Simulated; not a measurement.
BaTiO$_{3}$:
Space group R3m, hexagonal axes (No. 160); a = b = 5.635 Å, c = 6.926 Å, α = β = 90.00°, γ = 120.00°

```tsv
atom	site	symmetry	x	y	z
Ba	3a	3m	0.0000	0.0000	0.0005
Ti	3a	3m	0.0000	0.0000	0.5115
O	9b	.m	0.1688	0.3375	0.3197
```
(The calculation used a cell of 5 atoms; values per cell refer to that cell.)

Relaxed with PBEsol.

Question: Which orbitals make up the states near the band edges at the PBEsol level (PAW)?

Answer: Top 1 eV of the valence band: O 2p 93 %. Bottom 1 eV of the conduction band: Ti 3d 83 %, O 2p 13 %. Projections are on Löwdin-orthogonalised atomic valence shells; empty p or d shells of many metals are not among them.

Question: Tabulate the density of states.

Answer: States/eV per cell of 5 atoms, in 0.25 eV bins, energy from the valence-band maximum.

| E (eV) | total | O 2p | Ti 3d | Ba 5p |
|---|---|---|---|---|
| -7.88 | 0.00 | 0.00 | 0.00 | 0.00 |
| -7.63 | 0.00 | 0.00 | 0.00 | 0.00 |
| -7.38 | 0.00 | 0.00 | 0.00 | 0.00 |
| -7.13 | 0.00 | 0.00 | 0.00 | 0.00 |
| -6.88 | 0.00 | 0.00 | 0.00 | 0.00 |
| -6.63 | 0.00 | 0.00 | 0.00 | 0.00 |
| -6.38 | 0.00 | 0.00 | 0.00 | 0.00 |
| -6.13 | 0.00 | 0.00 | 0.00 | 0.00 |
| -5.88 | 0.00 | 0.00 | 0.00 | 0.00 |
| -5.63 | 0.00 | 0.00 | 0.00 | 0.00 |
| -5.38 | 0.00 | 0.00 | 0.00 | 0.00 |
| -5.13 | 0.00 | 0.00 | 0.00 | 0.00 |
| -4.88 | 0.00 | 0.00 | 0.00 | 0.00 |
| -4.63 | 0.00 | 0.00 | 0.00 | 0.00 |
| -4.38 | 0.13 | 0.10 | 0.00 | 0.00 |
| -4.13 | 2.29 | 1.73 | 0.27 | 0.00 |
| -3.88 | 3.44 | 2.50 | 0.60 | 0.02 |
| -3.63 | 3.55 | 2.45 | 0.87 | 0.03 |
| -3.38 | 4.00 | 2.81 | 0.91 | 0.06 |
| -3.13 | 3.64 | 2.66 | 0.72 | 0.05 |
| -2.88 | 4.25 | 3.25 | 0.66 | 0.11 |
| -2.63 | 7.60 | 6.09 | 0.97 | 0.18 |
| -2.38 | 7.89 | 5.85 | 1.26 | 0.54 |
| -2.13 | 3.81 | 2.96 | 0.56 | 0.15 |
| -1.88 | 2.32 | 1.90 | 0.27 | 0.05 |
| -1.63 | 3.77 | 3.25 | 0.28 | 0.04 |
| -1.38 | 1.90 | 1.65 | 0.12 | 0.02 |
| -1.13 | 4.06 | 3.68 | 0.16 | 0.06 |
| -0.88 | 7.16 | 6.54 | 0.23 | 0.15 |
| -0.63 | 6.12 | 5.62 | 0.18 | 0.14 |
| -0.38 | 4.03 | 3.80 | 0.07 | 0.06 |
| -0.13 | 2.04 | 2.00 | 0.00 | 0.01 |
| 0.12 | 0.00 | 0.00 | 0.00 | 0.00 |
| 0.37 | 0.00 | 0.00 | 0.00 | 0.00 |
| 0.62 | 0.00 | 0.00 | 0.00 | 0.00 |
| 0.87 | 0.00 | 0.00 | 0.00 | 0.00 |
| 1.12 | 0.00 | 0.00 | 0.00 | 0.00 |
| 1.37 | 0.00 | 0.00 | 0.00 | 0.00 |
| 1.62 | 0.00 | 0.00 | 0.00 | 0.00 |
| 1.87 | 0.00 | 0.00 | 0.00 | 0.00 |
| 2.12 | 0.00 | 0.00 | 0.00 | 0.00 |
| 2.37 | 0.35 | 0.03 | 0.31 | 0.00 |
| 2.62 | 1.59 | 0.17 | 1.37 | 0.00 |
| 2.87 | 1.89 | 0.24 | 1.58 | 0.00 |
| 3.12 | 2.17 | 0.32 | 1.76 | 0.00 |
| 3.37 | 2.81 | 0.48 | 2.21 | 0.00 |
| 3.62 | 4.04 | 0.76 | 3.10 | 0.00 |
| 3.87 | 6.44 | 1.30 | 4.83 | 0.00 |
| 4.12 | 3.47 | 0.70 | 2.52 | 0.00 |
| 4.37 | 1.22 | 0.28 | 0.87 | 0.00 |
| 4.62 | 0.57 | 0.04 | 0.45 | 0.00 |
| 4.87 | 1.19 | 0.11 | 0.91 | 0.00 |
| 5.12 | 1.78 | 0.20 | 1.31 | 0.00 |
| 5.37 | 1.69 | 0.21 | 1.12 | 0.00 |
| 5.62 | 1.34 | 0.19 | 0.77 | 0.00 |
| 5.87 | 1.39 | 0.21 | 0.72 | 0.00 |
| 6.12 | 1.51 | 0.24 | 0.71 | 0.00 |
| 6.37 | 1.88 | 0.31 | 0.85 | 0.00 |
| 6.62 | 2.24 | 0.38 | 0.89 | 0.00 |
| 6.87 | 2.18 | 0.35 | 0.71 | 0.00 |
| 7.12 | 2.69 | 0.43 | 0.76 | 0.00 |

This is a known low-temperature phase of the composition, computed here at zero pressure and temperature. Symmetry was held in the PBEsol relaxation; its stability against distortions is not shown here. The run is not spin-polarised. Spin–orbit coupling is left out wherever it is not named.

Potentials: the earlier of the program's two PAW sets. The files were generated under PBE; for other functionals the program regenerates the frozen cores, and for LDA and PBEsol the local potential too.
